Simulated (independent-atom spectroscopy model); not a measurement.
## X-ray reflectivity of SnO₂ / InSb / Sc / SrTiO₃

Model calculation of the specular X-ray reflectivity by Parratt recursion with Névot-Croce roughness and Henke factors; no beam divergence or background; θ is the grazing angle of incidence, not 2θ. Photon energy 6930.3 eV; layers from the top.

```
 layer  density (g/cm³)  thickness (nm)  roughness of its top (nm)
  SnO₂             6.53            9.24                       0.34
  InSb             5.03            9.26                       0.73
    Sc             2.64            45.8                       0.75
SrTiO₃             5.12       substrate                       0.11
```

(θ (°), log₁₀ R): (0.070, -0.02), (0.090, -0.02), (0.110, -0.03), (0.130, -0.03), (0.150, -0.04), (0.170, -0.04), (0.190, -0.05), (0.210, -0.06), (0.230, -0.07), (0.250, -0.08), (0.270, -0.09), (0.290, -0.11), (0.310, -0.14), (0.330, -0.15), (0.350, -0.22), (0.370, -0.25), (0.390, -0.34), (0.410, -0.53), (0.430, -0.59), (0.450, -0.76), (0.470, -1.02), (0.490, -0.96), (0.510, -1.04), (0.530, -1.27), (0.550, -1.24), (0.570, -1.26), (0.590, -1.56), (0.610, -1.86), (0.630, -1.80), (0.650, -2.07), (0.670, -2.80), (0.690, -2.26), (0.710, -2.15), (0.730, -2.42), (0.750, -2.21), (0.770, -1.96), (0.790, -2.06), (0.810, -2.35), (0.830, -2.25), (0.850, -2.15), (0.870, -2.38), (0.890, -2.76), (0.910, -2.50), (0.930, -2.42), (0.950, -2.70), (0.970, -2.81), (0.990, -2.49), (1.010, -2.48), (1.030, -2.78), (1.050, -2.89), (1.070, -2.67), (1.090, -2.74), (1.110, -3.22), (1.130, -3.42), (1.150, -3.09), (1.170, -3.26), (1.190, -3.96), (1.210, -3.32), (1.230, -3.05), (1.250, -3.25)

The reflectivity stays below one half from 0.39° on. Away from its ends the grid shows 11 minima deeper than 0.02 in log₁₀ R, and log₁₀ R is -3.3 at 1.25°. Above the critical angle this step would barely resolve the fastest fringes.
